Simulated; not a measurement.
hypothetical WSi$_{2}$ (space group Fddd)

```xyz
6
Lattice="0.0000 3.9368 4.4574 2.2784 0.0000 4.4574 2.2784 3.9368 0.0000" Properties=species:S:1:pos:R:3 pbc="T T T"
Si     2.2784     5.2279     4.4574
Si     2.2784     2.6457     4.4574
Si     3.4176     4.6141     6.6861
Si     3.4176     7.1963     6.6861
W      0.0000     0.0000     0.0000
W      1.1392     1.9684     2.2287
```

The slice is a (110) plane (indices of the conventional cell) through the point (0.914, 0.586, 0.914) (fractional), spanned by u = [1 -1 0] and v = [1 1 -1] in vectors of this cell: u (4.55 Å) and v (8.91 Å, at 90° to u). It covers one period; positions are fractions (u, v).

The numbers are results of PBEsol (plane waves to 420 eV, PAW, scalar-relativistic), not measurements. k mesh 13×13×13. These are valence fields of a PAW run, semicore shells included where kept as valence: close to a nucleus they are smooth pseudo fields. Spin-orbit coupling is left out, though W is heavy. WSi2 is run without spin polarisation. WSi2 was placed on the given prototype; in this space group it isn't among the measured cells at hand, so it is a hypothetical phase, unless it forms under other conditions; the measured ambient cells at hand have space group No. 139. WSi2 was relaxed with its symmetry unable to fall.

Question: Predict the map of the valence electron density on the slice.

Answer: 
```
|22334455444444444444444444554433|
|44445555444444444444444444445544|
|55555544444444444433333344444455|
|44555544444444333333333333444444|
|44445555555544444444444444444444|
|44556677777766444444444444444444|
|55557788999977554444444444445555|
|55557799999988665555555544555555|
|44557788999977554444555555555555|
|44445577777766444444445555554444|
|44444455665544444444445555554444|
|33444455555544443344445555554444|
|44444455555544444444445566554444|
|44444455555544444444557777776644|
|44445555555555554455778899997755|
|55555555445555555555779999998866|
|44444444444455555555778899997755|
|44444444444444444455667777776644|
|44444444444444444444555555554444|
|33333333334444444455554444444433|
|44333333444444555555554444444444|
|44444444444455444444555544444444|
|44444444445544332233445544444444|
|55554444445544220022445544444444|
|55554444445544332233444444444444|
|44444444444444444444444444334444|
|44444433334444555555444433334444|
|44444433333344444444443333334444|
|55554444333344444444443333444455|
|44444444443344444444444444444444|
|22334444444444445555444444554433|
|00224455444444445555444444554422|
```
Scale: ten equal steps from -1.33 (start of '0') to 0.52 (end of '9'), in the order '0123456789'. Values: log₁₀ of the valence density in e/Å³. The map has 16 points along u (two characters each, u = 0 at the left) and 32 along v (v = 0 in the bottom row). The scale is logarithmic, as a density can span decades between atoms and voids.
